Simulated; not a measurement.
## Profile along the Ge–Se line in GeSe (rock salt)

GeSe (rock salt), conventional cell a = b = c = 5.5610 Å, α = β = γ = 90.00°. The calculation uses the primitive cell of 2 atoms, to which meshes and values per cell refer.

Fields along a shortest Ge–Se line of a {100} plane (2.78 Å), from Ge to Se, interpolated on the slice's grid (step about 0.2 Å). Level of theory: PBEsol (plane waves to 420 eV, PAW, scalar-relativistic). k mesh 10×10×10. These are valence fields of a PAW run, semicore shells included where kept as valence: close to a nucleus they are smooth pseudo fields. GeSe was relaxed with its symmetry unable to fall. This structure of GeSe comes from the Materials Project and wasn't matched to a measured cell, so whether it has been observed is unchecked; the measured ambient cells at hand have space group No. 62.

```
distance from Ge (Å)  valence electron density (e/Å³)  electron localisation function  density of the highest valence band (e/Å³)  density of the lowest conduction band (e/Å³)
--------------------  -------------------------------  ------------------------------  ------------------------------------------  --------------------------------------------
0.00                                            56.55                               x                                       0.042                                         0.004
0.28                                            23.33                               x                                       0.068                                         0.014
0.56                                             2.97                            0.22                                       0.107                                         0.063
0.83                                             0.65                            0.43                                       0.092                                         0.099
1.11                                             0.33                            0.42                                       0.058                                         0.075
1.39                                             0.29                            0.50                                       0.050                                         0.045
1.67                                             0.45                            0.71                                       0.079                                         0.041
1.95                                             0.90                            0.79                                       0.139                                         0.071
2.22                                             4.11                            0.66                                       0.172                                         0.107
2.50                                            22.48                               x                                       0.094                                         0.089
2.78                                            45.08                               x                                       0.020                                         0.059
```

x: too close to a nucleus for the ELF to mean much. Band densities are of whole bands, smooth part only.

Density on the Ge–Se line (2.78 Å) at its density minimum, 1.3 Å from Ge: 0.29 e/Å³. ELF at that point: 0.5. Character of the Ge–Se contact (rough rule: ELF there above 0.7 covalent, below 0.2 ionic, polar between): polar, between covalent and ionic.
